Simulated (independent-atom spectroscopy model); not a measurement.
**X-ray reflectivity of Si / GaAs / Al₂O₃ / Rh / InP**

Simulated: specular X-ray reflectivity by Parratt recursion with Névot-Croce roughness and Henke factors; no beam divergence or background; θ is the grazing angle of incidence, not 2θ. Photon energy 6930.3 eV; layers from the top.

| layer | density (g/cm³) | thickness (nm) | roughness of its top (nm) |
| --- | --- | --- | --- |
| Si | 2.32 | 42.5 | 0.12 |
| GaAs | 4.7 | 16.1 | 0.75 |
| Al₂O₃ | 3.54 | 3.54 | 0.3 |
| Rh | 11.41 | 1.64 | 0.55 |
| InP | 4.81 | substrate | 0.55 |

(θ (°), log₁₀ R): (0.070, -0.01), (0.090, -0.01), (0.110, -0.01), (0.130, -0.02), (0.150, -0.02), (0.170, -0.02), (0.190, -0.03), (0.210, -0.04), (0.230, -0.05), (0.250, -0.09), (0.270, -0.41), (0.290, -0.26), (0.310, -0.29), (0.330, -0.60), (0.350, -0.35), (0.370, -1.10), (0.390, -1.39), (0.410, -1.81), (0.430, -1.22), (0.450, -0.89), (0.470, -1.19), (0.490, -1.70), (0.510, -1.33), (0.530, -1.53), (0.550, -2.76), (0.570, -1.70), (0.590, -1.55), (0.610, -1.92), (0.630, -1.77), (0.650, -1.45), (0.670, -1.55), (0.690, -2.00), (0.710, -1.95), (0.730, -1.76), (0.750, -2.03), (0.770, -2.56), (0.790, -2.05), (0.810, -1.90), (0.830, -2.15), (0.850, -2.25), (0.870, -1.93), (0.890, -1.90), (0.910, -2.20), (0.930, -2.41), (0.950, -2.17), (0.970, -2.19), (0.990, -2.60), (1.010, -2.68), (1.030, -2.32), (1.050, -2.34)

The reflectivity stays below one half from 0.33° on. Away from its ends the grid shows 11 minima deeper than 0.02 in log₁₀ R, and log₁₀ R is -2.3 at 1.05°.
